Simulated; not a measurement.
From a trial cell to the properties of PaN₂ in the CdI2-type structure

Method: LDA, scalar-relativistic; collinear spin; PAW, 420 eV, Γ-centred 10×10×6 mesh, 0.05 eV Gaussian smearing. The datasets are the program's generated set soft_2.

The cell came from substitution into a structure type; no database entry of this phase was matched, which doesn't show that none exists.

The start:

```cif
data_structure
_symmetry_space_group_name_H-M 'P 1'
_symmetry_Int_Tables_number 1
_cell_length_a 3.6500
_cell_length_b 3.6500
_cell_length_c 5.8882
_cell_angle_alpha 90.000
_cell_angle_beta 90.000
_cell_angle_gamma 120.000
_cell_volume 67.94
loop_
_atom_site_label
_atom_site_type_symbol
_atom_site_fract_x
_atom_site_fract_y
_atom_site_fract_z
_atom_site_occupancy
Pa1 Pa 0.00000 0.00000 0.00000 1
N1 N 0.33333 0.66667 0.25200 1
N2 N 0.66667 0.33333 0.74800 1
```

Starting moments (μB, in the order of the atoms): 1.0, 0.0, 0.0.

The steps in volume:

```csv
run,level,k-mesh,kind,V (Å³/atom),P (GPa),E − E(final) (meV/atom),gap on the mesh (eV),largest moment (μB)
1,LDA,6×6×4,fixed cell,22.65,-27.5,–,metal,0.48
2,LDA,6×6×4,"shape and atoms relaxed, volume fixed",22.65,-0.3,–,metal,0.00
3,LDA,6×6×4,"shape and atoms relaxed, volume fixed",22.55,-0.3,–,metal,0.00
4,LDA,6×6×4,"shape and atoms relaxed, volume fixed",21.43,-0.3,–,metal,0.00
5,LDA,6×6×4,"shape and atoms relaxed, volume fixed",20.36,-0.5,–,metal,0.00
6,LDA,6×6×4,"shape and atoms relaxed, volume fixed",19.34,-0.6,–,metal,0.00
7,LDA,10×10×6,"shape and atoms relaxed, volume fixed",19.34,-0.9,0.7,metal,0.00
8,LDA,10×10×6,"shape and atoms relaxed, volume fixed",19.22,-0.9,0.0,metal,0.00
```

At this volume the pressure is -0.92 GPa; it isn't quite the equilibrium of this level of theory.

The final structure (symmetry read at 0.01 Å). Symmetry: P-3m1, No. 164, trigonal system. The conventional cell has a = 3.616 Å, b = 3.616 Å, c = 5.093 Å, α = 90.00°, β = 90.00°, γ = 120.00°. Pa (site symmetry -3m) has 6 N at 2.23 Å as nearest neighbours. N (site symmetry 3m) has 3 Pa at 2.23 Å as nearest neighbours. (Neighbours are counted to 15 % beyond the shortest distance.)

```csv
atom,site,symmetry,x,y,z
Pa,1a,-3m.,0.0000,0.0000,0.0000
N,2d,3m.,0.3333,0.6667,0.1537
```

- At the final geometry the gap, band path included, is zero (metallic) and no site carries a moment.
- The runs in the table took roughly 7 core-minutes.

**Why it comes out so.**

The calculation's cell holds 23 valence electrons, an odd number. Without magnetic order each band takes two, so one stays part-filled and the crystal must be a metal. (Only strong correlation, outside this picture, could make a Mott insulator of it.)

For elements this heavy, spin–orbit coupling would shift levels and gaps; it isn't included here. The starting moments died out; a magnetic state reached from other starts isn't excluded.
